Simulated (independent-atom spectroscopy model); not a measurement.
# X-ray reflectivity of VO₂ / Si

Model calculation of the specular X-ray reflectivity by Parratt recursion with Névot-Croce roughness and Henke factors; no beam divergence or background; θ is the grazing angle of incidence, not 2θ. Photon energy 10000 eV; layers from the top.

```tsv
layer	density (g/cm³)	thickness (nm)	roughness of its top (nm)
VO₂	4.27	3.18	0.44
Si	2.33	substrate	0.3
```

(θ (°), log₁₀ R): (0.100, -0.02), (0.150, -0.03), (0.200, -0.65), (0.250, -1.12), (0.300, -1.41), (0.350, -1.63), (0.400, -1.83), (0.450, -2.01), (0.500, -2.18), (0.550, -2.35), (0.600, -2.52), (0.650, -2.69), (0.700, -2.86), (0.750, -3.05), (0.800, -3.24), (0.850, -3.45), (0.900, -3.67), (0.950, -3.91), (1.000, -4.18), (1.050, -4.46), (1.100, -4.74), (1.150, -4.93), (1.200, -4.96), (1.250, -4.90), (1.300, -4.82), (1.350, -4.76), (1.400, -4.72), (1.450, -4.71), (1.500, -4.72), (1.550, -4.75), (1.600, -4.79), (1.650, -4.86), (1.700, -4.94), (1.750, -5.03), (1.800, -5.15), (1.850, -5.28), (1.900, -5.43), (1.950, -5.60), (2.000, -5.81), (2.050, -6.05)

The reflectivity stays below one half from 0.2° on. Away from its ends the grid shows 1 minimum deeper than 0.02 in log₁₀ R, and log₁₀ R is -6.1 at 2.05°.
